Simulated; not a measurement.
A run. Input:

Input:
```yaml
crystal:
  lattice:
    - [3.358641622, 0.0, 0.0]
    - [-1.679320811, 2.9086689669, 0.0]
    - [0.0, 0.0, 5.5183437956]
  atoms:
    - { symbol: S, position: [0.3333333333, 0.6666666667, 0.259035316] }
    - { symbol: S, position: [0.6666666667, 0.3333333333, 0.740964684] }
    - { symbol: Ti, position: [0.0, 0.0, 0.0] }
kpoints:
  mp_grid: { grid: [14, 14, 8] }
basis: { xc_grid: 2 }
hamiltonian:
  xc: pbe
  dispersion: d3bj
  pseudopotentials: { paw: { folder: ./paw }, kind: paw }
scf:
  occupations: { method: gaussian, width: 0.05 }
relax:
  f_tol: 0.01
  max_steps: 60
  cell: { stress_tol: 0.015 }
output: { eigenvalues: true }
```

Output (shortened):

```
Pseudopotential: S, paw, valence charge 6
Pseudopotential: Ti, paw, valence charge 12
Functional definition: PBE
Crystal: 3 atoms, lattice volume = 53.910 Å³
Basis set: ecut = 420 eV, 1099 PW (Γ), exchange–correlation on 48×48×80 points (8 copies of the dense FFT grid, shifted against one another)
Bands: 16, of which v1, the nominal top of the filled ones, is band 12 counted from 1 (11 counted from 0)
Symmetry: 12 space group operations
Space group: P-3m1 (ITA 164), of the structure as read, at distance tolerance 3.8e-5 Å
k-points: 168 of 1568
SCF iter   1: F=—  HF=-4310.616142 eV  |F-HF|=—  |Δ(HF+E_count)|=         —  Δρ=9.28e-2  dr2=1.44e1  ethr=3.10e-3  ⟨swp⟩=6.0  Hψ=15523  notcnv=0
preconditioner: auto → Kerker (q_TF=auto, 2.384 Å⁻¹)
SCF iter   2: F=—  HF=-4309.502954 eV  |F-HF|=—  |Δ(HF+E_count)|=    1.11e0  Δρ=4.84e-2  dr2=4.78e0  ethr=3.10e-3  ⟨swp⟩=2.8  Hψ=4991  notcnv=0  defer=3
SCF iter   3: F=—  HF=-4308.863277 eV  |F-HF|=—  |Δ(HF+E_count)|=   6.40e-1  Δρ=9.76e-3  dr2=1.72e-1  ethr=3.10e-3  ⟨swp⟩=3.1  Hψ=4701  notcnv=0  defer=3
SCF iter   4: F=—  HF=-4308.841347 eV  |F-HF|=—  |Δ(HF+E_count)|=   2.19e-2  Δρ=3.80e-3  dr2=1.15e-2  ethr=7.16e-4  ⟨swp⟩=2.2  Hψ=4550  notcnv=0
SCF iter   5: F=—  HF=-4308.842870 eV  |F-HF|=—  |Δ(HF+E_count)|=   1.52e-3  Δρ=1.58e-3  dr2=1.91e-3  ethr=4.80e-5  ⟨swp⟩=2.0  Hψ=4384  notcnv=0
SCF iter   6: F=—  HF=-4308.843415 eV  |F-HF|=—  |Δ(HF+E_count)|=   5.46e-4  Δρ=4.11e-4  dr2=1.32e-4  ethr=7.95e-6  ⟨swp⟩=2.2  Hψ=3858  notcnv=0
SCF iter   7: F=—  HF=-4308.843460 eV  |F-HF|=—  |Δ(HF+E_count)|=   4.53e-5  Δρ=7.64e-5  dr2=4.26e-6  ethr=5.48e-7  ⟨swp⟩=2.5  Hψ=4421  notcnv=0
SCF iter   8: F=—  HF=-4308.843432 eV  |F-HF|=—  |Δ(HF+E_count)|=   2.83e-5  Δρ=2.09e-5  dr2=3.04e-7  ethr=1.77e-8  ⟨swp⟩=2.2  Hψ=4139  notcnv=0
SCF iter   9: F=-4308.843432 eV  HF=-4308.843432 eV  |F-HF|=2.29e-8  |Δ(HF+E_count)|=   2.63e-7  Δρ=7.42e-6  dr2=4.19e-8  ethr=4.17e-10  ⟨swp⟩=6.6  Hψ=12853  notcnv=0
SCF 1 converged in 9 iterations: F = -4308.843432 eV  dr2 = 4.19e-8
relax step   1: F+E_penalty+E_count = -4308.84343242 eV  Δ(F+E_penalty+E_count) = +0.000e0 eV  max|allowed force component| = 1.169e-2 eV/Å  Δτ_max = 0.0000 Å  P = +0.017 GPa  Ω = 53.910 Å³  (9 SCF iters, dr2 threshold 1.00e-7 eV, accepted)
Crystal: 3 atoms, lattice volume = 54.063 Å³
iter 1 solved again at ethr=1.41e-6 eV; its pass at ethr=3.10e-3 eV (dr2=3.38e-4 eV) is discarded
SCF iter   1: F=—  HF=-4308.843479 eV  |F-HF|=—  |Δ(HF+E_count)|=         —  Δρ=4.64e-4  dr2=3.49e-4  ethr=1.41e-6  ⟨swp⟩=2.1  Hψ=17711  notcnv=0
preconditioner: auto → none
SCF iter   2: F=—  HF=-4308.843435 eV  |F-HF|=—  |Δ(HF+E_count)|=   4.36e-5  Δρ=1.71e-4  dr2=2.14e-5  ethr=1.41e-6  ⟨swp⟩=2.0  Hψ=3693  notcnv=0
SCF iter   3: F=—  HF=-4308.843399 eV  |F-HF|=—  |Δ(HF+E_count)|=   3.66e-5  Δρ=7.45e-5  dr2=5.98e-6  ethr=8.90e-8  ⟨swp⟩=2.0  Hψ=3834  notcnv=0
SCF iter   4: F=—  HF=-4308.843397 eV  |F-HF|=—  |Δ(HF+E_count)|=   1.41e-6  Δρ=2.62e-5  dr2=5.78e-7  ethr=2.49e-8  ⟨swp⟩=1.3  Hψ=2749  notcnv=0
SCF iter   5: F=—  HF=-4308.843397 eV  |F-HF|=—  |Δ(HF+E_count)|=   1.06e-8  Δρ=4.19e-6  dr2=9.80e-9  ethr=2.41e-9  ⟨swp⟩=2.0  Hψ=3300  notcnv=0
SCF iter   6: F=-4308.843397 eV  HF=-4308.843397 eV  |F-HF|=4.18e-11  |Δ(HF+E_count)|=   2.77e-9  Δρ=6.31e-7  dr2=1.75e-10  ethr=3.56e-11  ⟨swp⟩=5.1  Hψ=9625  notcnv=0
SCF 2 converged in 6 iterations: F = -4308.843397 eV  dr2 = 1.75e-10
relax step   2: F+E_penalty+E_count = -4308.84339733 eV  Δ(F+E_penalty+E_count) = +3.509e-5 eV  max|allowed force component| = 1.437e-2 eV/Å  Δτ_max = 0.0043 Å  P = +0.002 GPa  Ω = 54.063 Å³  energy of the carried Pulay correction = -3.278e-5 eV  (6 SCF …
Crystal: 3 atoms, lattice volume = 53.985 Å³
iter 1 solved again at ethr=3.77e-7 eV; its pass at ethr=3.10e-3 eV (dr2=9.04e-5 eV) is discarded
SCF iter   1: F=—  HF=-4308.843490 eV  |F-HF|=—  |Δ(HF+E_count)|=         —  Δρ=2.42e-4  dr2=9.40e-5  ethr=3.77e-7  ⟨swp⟩=2.1  Hψ=17325  notcnv=0
preconditioner: auto → none
SCF iter   2: F=—  HF=-4308.843449 eV  |F-HF|=—  |Δ(HF+E_count)|=   4.06e-5  Δρ=8.94e-5  dr2=5.76e-6  ethr=3.77e-7  ⟨swp⟩=2.0  Hψ=3690  notcnv=0
SCF iter   3: F=—  HF=-4308.843444 eV  |F-HF|=—  |Δ(HF+E_count)|=   5.29e-6  Δρ=3.90e-5  dr2=1.64e-6  ethr=2.40e-8  ⟨swp⟩=2.0  Hψ=3830  notcnv=0
SCF iter   4: F=—  HF=-4308.843444 eV  |F-HF|=—  |Δ(HF+E_count)|=   2.96e-7  Δρ=1.16e-5  dr2=9.67e-8  ethr=6.85e-9  ⟨swp⟩=1.7  Hψ=2913  notcnv=0
SCF iter   5: F=—  HF=-4308.843444 eV  |F-HF|=—  |Δ(HF+E_count)|=   2.51e-9  Δρ=1.62e-6  dr2=9.83e-10  ethr=4.03e-10  ⟨swp⟩=2.1  Hψ=3421  notcnv=0
SCF iter   6: F=—  HF=-4308.843444 eV  |F-HF|=—  |Δ(HF+E_count)|=  6.14e-10  Δρ=2.38e-7  dr2=1.86e-11  ethr=4.10e-12  ⟨swp⟩=2.3  Hψ=4203  notcnv=0
SCF iter   7: F=-4308.843444 eV  HF=-4308.843444 eV  |F-HF|=9.09e-13  |Δ(HF+E_count)|=  9.09e-12  Δρ=4.61e-8  dr2=5.63e-13  ethr=1.00e-12  ⟨swp⟩=6.6  Hψ=12040  notcnv=0
SCF 3 converged in 7 iterations: F = -4308.843444 eV  dr2 = 5.63e-13
relax step   3: F+E_penalty+E_count = -4308.84344441 eV  Δ(F+E_penalty+E_count) = -1.200e-5 eV  max|allowed force component| = 5.075e-5 eV/Å  Δτ_max = 0.0020 Å  P = +0.005 GPa  Ω = 53.985 Å³  energy of the carried Pulay correction = -1.601e-5 eV  (7 SCF iters, accepted)
Crystal: 3 atoms, lattice volume = 53.985 Å³
iter 1 solved again at ethr=8.59e-7 eV; its pass at ethr=3.10e-3 eV (dr2=2.06e-4 eV) is discarded
SCF iter   1: F=—  HF=-4308.843488 eV  |F-HF|=—  |Δ(HF+E_count)|=         —  Δρ=2.45e-6  dr2=4.13e-9  ethr=8.59e-7  ⟨swp⟩=3.8  Hψ=23158  notcnv=0
preconditioner: auto → none
SCF iter   2: F=—  HF=-4308.843457 eV  |F-HF|=—  |Δ(HF+E_count)|=   3.19e-5  Δρ=2.29e-6  dr2=7.72e-9  ethr=1.72e-11  ⟨swp⟩=4.4  Hψ=7552  notcnv=0
SCF iter   3: F=—  HF=-4308.843457 eV  |F-HF|=—  |Δ(HF+E_count)|=   1.79e-9  Δρ=1.08e-6  dr2=1.10e-9  ethr=1.72e-11  ⟨swp⟩=2.0  Hψ=3688  notcnv=0
SCF iter   4: F=—  HF=-4308.843457 eV  |F-HF|=—  |Δ(HF+E_count)|=  2.65e-10  Δρ=1.85e-7  dr2=1.17e-11  ethr=4.59e-12  ⟨swp⟩=2.0  Hψ=3695  notcnv=0
iter 5 did not close the SCF: its close was put off for the readings that it lacked (scf_convergence_deferred on its scf_iter line)
SCF iter   5: F=-4308.843457 eV  HF=-4308.843457 eV  |F-HF|=0.00e0  |Δ(HF+E_count)|=  1.82e-12  Δρ=4.31e-8  dr2=8.94e-13  ethr=1.00e-12  ⟨swp⟩=1.0  Hψ=2688  notcnv=0
iter 6 did not close the SCF: its close was put off for the readings that it lacked (scf_convergence_deferred on its scf_iter line)
SCF iter   6: F=-4308.843457 eV  HF=-4308.843457 eV  |F-HF|=0.00e0  |Δ(HF+E_count)|=  1.82e-12  Δρ=1.63e-8  dr2=2.51e-13  ethr=1.00e-12  ⟨swp⟩=1.0  Hψ=2688  notcnv=0
iter 7 did not close the SCF: its close was put off for the readings that it lacked (scf_convergence_deferred on its scf_iter line)
SCF iter   7: F=-4308.843457 eV  HF=-4308.843457 eV  |F-HF|=9.09e-13  |Δ(HF+E_count)|=    0.00e0  Δρ=7.17e-9  dr2=3.22e-14  ethr=1.00e-12  ⟨swp⟩=1.0  Hψ=2688  notcnv=0
iter 8 did not close the SCF: its close was put off for the readings that it lacked (scf_convergence_deferred on its scf_iter line)
SCF iter   8: F=-4308.843457 eV  HF=-4308.843457 eV  |F-HF|=0.00e0  |Δ(HF+E_count)|=  9.09e-13  Δρ=4.23e-9  dr2=1.79e-14  ethr=1.00e-12  ⟨swp⟩=1.0  Hψ=2688  notcnv=0
SCF iter   9: F=-4308.843457 eV  HF=-4308.843457 eV  |F-HF|=9.09e-13  |Δ(HF+E_count)|=  9.09e-13  Δρ=1.14e-9  dr2=8.32e-16  ethr=1.00e-12  ⟨swp⟩=4.0  Hψ=8950  notcnv=0
SCF 4 converged in 9 iterations: F = -4308.843457 eV  dr2 = 8.32e-16
relax step   4: F+E_penalty+E_count = -4308.84345656 eV  Δ(F+E_penalty+E_count) = -1.214e-5 eV  max|allowed force component| = 4.574e-5 eV/Å  Δτ_max = 0.0000 Å  P = +0.005 GPa  Ω = 53.985 Å³  stress off target by 5.99e-3 GPa  SCF on the basis re-selected at …
basis re-selected at this cell: Δ(F+E_penalty+E_count) = -1.214e-5 eV, ΔP =  0.000 GPa vs the last step
the relaxation is at rest under the 12 symmetry operations that the run kept from its start: a minimum is not shown …
SCF converged after 9 iterations
Stability not checked: this state was not tested for a lower state beside it, because too few of the mixer's solves of this state at the end of the SCF gave a …
Free energy (F): -4308.843457 eV
Harris-Foulkes:  -4308.843457 eV  (|F-HF|=9.09e-13)
Internal energy: -4308.843017 eV  (E = F + TS)
E sigma→0 (E₀):  -4308.843237 eV
Entropy (-TS):   -0.000439 eV (-0.146 meV/atom)
Fermi energy:    8.647518 eV
--- Per-component energies (eV) ---
  E_band       = -195.431125
  E_kinetic    = 491.792035
  E_local      = -1542.705890  (includes V_loc(G=0)·N_el)
  E_nonlocal   = 128.243530
  E_hartree    = 615.189998
  E_xc         = -294.962226
  E_vxc        = -312.217661  (∫ρ·V_xc dr)
  E_paw        = -2257.972165  (= ΣΔE_a)
  E_vpaw       = -190.923061  (= ΣTr[D̂ρ^β])
  E_aug_tail   = -0.000072  (compensation charges beyond the density's cutoff)
  E_ewald      = -1447.198393
  E_disp       = -1.229833  (pairwise vdW)
  E_smearing   = -0.000439  (= −TS)
  E_closure    = 0.000000  (closes the sum)
  Σ components = -4308.843457   (vs F -4308.843457, Δ=0.00e0)
  [band-id]    e_kinetic+e_local+e_nonlocal+2·e_hartree+e_vxc+e_vpaw+e_augmentation_tail = -195.431125   (vs E_band -195.431125, Δ=1.63e-7)
--- Forces (eV/Å), atoms counted from 1 ---
  atom   1  S      0.00000000     0.00000000     0.00004574
  atom   2  S      0.00000000     0.00000000    -0.00004574
  atom   3  Ti     0.00000000     0.00000000     0.00000000
  max |Σ_I F_I| component: 9.25e-18 eV/Å
--- Stress (GPa, compression-positive) ---
        0.005014       0.000000       0.000000
        0.000000       0.005014       0.000000
        0.000000       0.000000       0.005994
  P = ⅓ Tr σ = 0.0053 GPa (0.053 kbar)
--- Band table (eV; the first three rows and the last of 168) ---
  k-point 0: bands = ["-48.8680", "-25.1150", "-25.0634", "-25.0634", "-5.3912", "-3.4836", "2.9579", "5.8591", "5.8591", "8.8087", "8.8087", "8.8155", "9.1886", "9.1886", "9.5271", "12.1181"]
  k-point 1: bands = ["-48.8680", "-25.1150", "-25.0633", "-25.0633", "-5.3420", "-3.5802", "3.1383", "5.8684", "5.8684", "8.3248", "8.7679", "8.7679", "9.1856", "9.1856", "9.7935", "12.1811"]
  k-point 2: bands = ["-48.8680", "-25.1151", "-25.0633", "-25.0633", "-5.2005", "-3.8302", "3.6356", "5.8913", "5.8913", "7.4565", "8.6742", "8.6742", "9.1766", "9.1766", "10.0642", "12.3330"]
  k-point 167: bands = ["-48.8514", "-25.1799", "-25.1563", "-25.0803", "-3.3669", "-3.2763", "3.9187", "4.0346", "4.9185", "5.3780", "6.3586", "6.5108", "9.8211", "10.1973", "10.2186", "12.3012"]
--- Relaxed structure (3 steps of the walk, 2 accepted, 1 SCFs on fresh bases) ---
  F+E_penalty+E_count = -4308.84345656 eV   max|allowed force component| = 4.574e-5 eV/Å   (the final SCF, on the basis selected at the relaxed cell)
  cell:  # Å, volume = 53.9847 Å³
    - [3.3601069535313934, 0.0, 0.0]
    - [-1.6800534767656967, 2.9099379811909247, 0.0]
    - [0.0, 0.0, 5.521205784840669]
  atoms:
    - { symbol: S, position: [0.33333333333333337, 0.6666666666666667, 0.258669989151345] }
    - { symbol: S, position: [0.6666666666666667, 0.33333333333333337, 0.7413300108486548] }
    - { symbol: Ti, position: [0.0, 0.0, 0.0] }
```

Cost: around 30 core-seconds (rough) on shared cores.

Symmetry was held in the PBE+D3(BJ) relaxation. The run is not spin-polarised.

Potentials: the earlier of the program's two PAW sets.

The program is a plane-wave DFT code.
